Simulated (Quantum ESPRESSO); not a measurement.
CaTiF₆, space group R-3 (No. 148):

```
CELL_PARAMETERS angstrom
      2.78497     1.60790     4.77097
     -2.78497     1.60790     4.77097
      0.00000    -3.21581     4.77097
ATOMIC_POSITIONS crystal
  Ca 0.50000 0.50000 0.50000
  Ti 0.00000 0.00000 0.00000
  F  0.31659 0.77640 0.13423
  F  0.68341 0.22360 0.86577
  F  0.13423 0.31659 0.77640
  F  0.86577 0.68341 0.22360
  F  0.77640 0.13423 0.31659
  F  0.22360 0.86577 0.68341
```
The cell comes from the Materials Project (a computed structure). It is CaTiF6 in R-3; whether this form has been observed was not checked. Stability against distortions was not tested. Forces on the atoms reach 0.14 eV/Å at this level. The run has no spin polarisation.

```csv
site,Wyckoff letter,site symmetry
Ca,b,-3
Ti,a,-3
F,f,1
```

Cores are frozen. Against all-electron runs on small test molecules, this scheme's |Vzz| missed by −6 to +4 % (−29 % in KF) on F.

Question: Where does symmetry force the field gradient to vanish or to be axial, and what does a PBE PAW density (pw.x of a modified build of Quantum ESPRESSO, JTH datasets) with the all-electron reconstruction of Petrilli and co-workers give?

Answer: 
```
site                                by symmetry  Vzz (a.u.)   η_Q
----  -----------------------------------------  ----------  ----
Ca    axial, η = 0 (an axis of order 3 or more)  under 0.02     –
Ti    axial, η = 0 (an axis of order 3 or more)  under 0.02     –
F                                     η is free       0.608  0.08
```
